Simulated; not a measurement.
According to DFT-LDA with PAW potentials, Cs in the fcc (Cu type) structure (Fm-3m) relaxes to a = 7.294 Å. Cs has 12 nearest neighbours from 5.16 Å (cuboctahedral).

Electronic character: metallic (no gap).

The relaxed-ion elastic constants in GPa are C11 = 2.7, C12 = 2.2, C44 = 1.8. The elastic constants imply a Debye temperature near 45.0 K.

The first step of the workflow began from a Materials Project structure, measured or hypothetical; the Crystallography Open Database files this formula in space group No. 225, but the cells were not matched. It is not the phase usual at ambient conditions (space group No. 229). Symmetry was held in the LDA relaxation; its stability against distortions is not shown here. As this level gives no gap, shear constants depend on the k-mesh and smearing (Fermi–Dirac, 0.1 eV here). Spin–orbit coupling is left out wherever it is not named.

Potentials: the later of the program's two PAW sets.
